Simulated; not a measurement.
Relaxed bulk CdPd:

```cif
data_structure
_symmetry_space_group_name_H-M 'P4/mmm'
_symmetry_Int_Tables_number 123
_cell_length_a 3.0626
_cell_length_b 3.0626
_cell_length_c 3.7227
_cell_angle_alpha 90.000
_cell_angle_beta 90.000
_cell_angle_gamma 90.000
_cell_volume 34.92
loop_
_atom_site_label
_atom_site_type_symbol
_atom_site_symmetry_multiplicity
_atom_site_Wyckoff_symbol
_atom_site_fract_x
_atom_site_fract_y
_atom_site_fract_z
_atom_site_occupancy
Cd1 Cd 1 a 0.00000 0.00000 0.00000 1
Pd1 Pd 1 d 0.50000 0.50000 0.50000 1
```

Miller indices refer to the conventional cell of P4/mmm (No. 123), a = 3.063 Å, b = 3.063 Å, c = 3.723 Å, α = 90.00°, β = 90.00°, γ = 90.00°.

The (001) slab of 8 planes, 13.0 Å thick with 15 Å of vacuum as cut; outer planes Cd (top) and Pd (bottom).

These are results of an electronic-structure code, DFT PBE, scalar-relativistic, plane waves, PAW, not measurements. Settings: cutoff 420 eV, Γ-centred mesh 11×11×1 on the computed 8-atom cell, Gaussian smearing of 0.10 eV; no spin polarisation. A dipole correction removes the field between periodic images along c.

Results for the relaxed slab:

```json
{"Surface energy (mean of both faces)": "1.28 J/m²", "Work function": "3.79 eV (top), 4.80 eV (bottom)", "Dipole of the slab along +c, per cell": "0.05 e·Å"}
```

Relaxation lowers the energy by 0.028 J/m² a face; the largest move is 0.088 Å.

| plane (bottom to top) | atoms | spacing to next, bulk (Å) | relaxed (Å) | change (%) |
| --- | --- | --- | --- | --- |
| 1 | Pd | 1.861 | 1.744 | -6.3 |
| 2 | Cd | 1.861 | 1.887 | +1.4 |
| 3 | Pd | 1.861 | 1.843 | -1.0 |
| 4 | Cd | 1.861 | 1.862 | 0.0 |
| 5 | Pd | 1.861 | 1.869 | +0.4 |
| 6 | Cd | 1.861 | 1.894 | +1.8 |
| 7 | Pd | 1.861 | 1.829 | -1.7 |
| 8 | Cd |  |  |  |

Wall times, where recorded: PBE single point (2 runs, 2 to 8 atoms), 4.2 to 39 s each on one thread (processor not recorded); PBE cell relaxation (2 atoms), 58 s on one thread of Arm Neoverse V2; PBE relaxation (8 atoms), 4 min on one thread (processor not recorded). Each time covers all that its run computed. Some hosts were shared with other jobs. The program was a development build.
